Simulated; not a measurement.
A distorted cell of TiPbO$_{3}$ (tetragonal-perovskite type, space group P4mm):

```xyz
5
Lattice="3.8382 0.0000 0.0000 0.0000 3.8382 0.0000 0.0000 0.0000 4.7854" Properties=species:S:1:pos:R:3 pbc="T T T"
Ti     1.9191     1.9191     2.3029
Pb     0.0000     0.0000     0.1924
O      1.9191     1.9191     4.0427
O      1.9191    -0.0771     1.7487
O      0.0000     1.9191     1.7701
```

Method: PBE (plane waves to 420 eV, PAW, scalar-relativistic). k mesh 7×7×6 (Γ-centred), Fermi-Dirac smearing 0.05 eV. Energies are smeared free energies. Stress and pressure are positive under compression. Spin-orbit coupling is left out, though Pb is heavy. The PAW data are the program's earlier set. TiPbO3 is run without spin polarisation. TiPbO3 was relaxed with its symmetry unable to fall.

**Question.** Predict the force on every atom, in eV/Å.

**Answer.** 
```csv
atom,Fx,Fy,Fz
Ti1,0.000,-0.313,-0.047
Pb2,0.000,-0.076,-0.044
O3,0.000,-0.046,-0.017
O4,0.000,0.838,0.084
O5,0.000,-0.402,0.025
```

**Question.** Give the stress tensor in GPa and the pressure.

**Answer.** 
```
   0.33     0.00     0.00
   0.00     0.46    -0.04
   0.00    -0.04     0.28
```
The pressure, a third of the trace, is 0.36 GPa.

**Question.** In it atom 4 sits (0.000, -0.077, -0.021) Å away from its relaxed site. What is its energy relative to the relaxed cell?

**Answer.** 33.1 meV/cell.

(For displaced atoms, the force is minus the slope of the energy, and its curvature is a force constant, which sets phonon frequencies.)
